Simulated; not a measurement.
According to DFT-r²SCAN+D4 with PAW potentials, Co in the fcc (Cu type) structure (Fm-3m) relaxes to a = 3.502 Å. Co has 12 nearest neighbours from 2.48 Å (cuboctahedral).

Electronic character: metallic (no gap). The magnetic state found is ferromagnetic. The net moment is 1.83 μB per atom.

This is a known high-temperature phase of the composition, computed here at zero pressure and temperature. The r²SCAN+D4 relaxation kept the symmetry of its start; its stability against distortions is not shown here. The final state is ferromagnetic, chosen from 3 collinear starts compared on coarse meshes (ties went to the first, and starts can fall back to one state), not a proven ground state. Other orbital occupations within this spin state were not tried. For itinerant 3d metals, meta-GGAs of the SCAN family and hybrids are commonly reported to give too large moments. The pairwise dispersion correction was not fitted to metals.

Potentials: the later of the program's two PAW sets.
